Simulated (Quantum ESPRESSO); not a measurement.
```
CELL_PARAMETERS angstrom
     -2.46417     2.46417     7.80935
      2.46417    -2.46417     7.80935
      2.46417     2.46417    -7.80935
ATOMIC_POSITIONS crystal
  K  0.64194 0.64194 0.00000
  K  0.35806 0.35806 0.00000
  Mg 0.00000 0.00000 0.00000
  Cl 0.83967 0.83967 0.00000
  Cl 0.16033 0.16033 0.00000
  Cl 0.50000 0.00000 0.50000
  Cl 0.00000 0.50000 0.50000
```
The cell comes from the Materials Project (a computed structure). It is K2MgCl4 in I4/mmm; whether this form has been observed was not checked. Stability against distortions was not tested.

A lattice sum over point charges, one formal value an element (K +1, Mg +2, Cl -1), with no Sternheimer factor, costs far less than a self-consistent run. Taken along the main axis of each site's self-consistent tensor, it gives:

```json
[
 {"site": "K (atoms 1, 2)", "V along that axis, point charges (a.u.)": "-0.003"},
 {"site": "Mg (atom 3)", "V along that axis, point charges (a.u.)": "-0.002"},
 {"site": "Cl1 (atoms 4, 5)", "V along that axis, point charges (a.u.)": "0.029"},
 {"site": "Cl2 (atoms 6, 7)", "V along that axis, point charges (a.u.)": "0.051"}
]
```

Question: How do the values of a PBE PAW density (pw.x of a modified build of Quantum ESPRESSO, JTH datasets) with the all-electron reconstruction of Petrilli and co-workers compare?

Answer: 
| site | Vzz, PAW (a.u.) | PAW over point charges |
|---|---|---|
| K | -0.062 | – |
| Mg | -0.042 | – |
| Cl1 | 0.466 | 16 |
| Cl2 | 0.754 | 15 |
  Cores are frozen. Against all-electron runs on small test molecules, this scheme's |Vzz| missed by +10 % on K, −3 to −9 % on Cl. Mg had no test against all-electron runs.
